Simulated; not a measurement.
Input:

NaCl:
```xyz
12
Lattice="6.6859 0.0000 0.0000 -3.3430 5.7902 0.0000 0.0000 0.0000 7.0161" Properties=species:S:1:pos:R:3 pbc="T T T"
Na    -2.2290     3.8607     3.5080
Na     4.4580     0.0000     3.5080
Na     1.1140     1.9295     3.5080
Na    -1.1147     1.9306     0.0000
Na     2.2293     0.0000     0.0000
Na     2.2283     3.8596     0.0000
Cl     3.3430     1.9301     1.7542
Cl     3.3430     1.9301     5.2618
Cl     0.0000     3.8601     1.7542
Cl     0.0000     3.8601     5.2618
Cl     0.0000     0.0000     5.2625
Cl     0.0000     0.0000     1.7536
```

This is the r²SCAN-relaxed structure.

### Question
All from the unnamed program at the r²SCAN level (PAW), unless another level is named. Estimate the HSE06 gap on the r²SCAN cell.

### Answer
5.86 eV.

### Question
Give the formation energy from the elements (no fitted shifts).

### Answer
-1.98 eV/atom.

### Question
Predict the electron effective mass.

### Answer
0.41 mₑ (isotropic).

### Question
And the weight of the conduction-edge state by species (Voronoi cells)?

### Answer
Na 62 %, Cl 38 %.

### Question
Give the valence-band maximum.

### Answer
at Γ of the 12-atom cell given. This cell holds three primitive cells, so the primitive cell's K points fold onto Γ too.

### Question
Give the weight of the valence-edge state by species (Voronoi cells).

### Answer
Cl 95 %, Na 5 %.

Space group P6_3/mmc (anti-NiAs type: Cl on the Ni site, Na on the As site). The workflow started from a Materials Project entry (that database holds measured and hypothetical structures alike); the Crystallography Open Database copy checked does not list it. It is not the phase usual at ambient conditions (space group No. 225). The r²SCAN relaxation kept the symmetry of its start; its stability against distortions is not shown here. Point labels and valley counts follow the cell and symmetry of the run, lower than the named group. The references are the lowest solids computed at this level, not always the standard phases (solids in place of the gases).

Potentials: the earlier of the program's two PAW sets. The files were generated under PBE; for other functionals the program regenerates the frozen cores, and for LDA and PBEsol the local potential too.
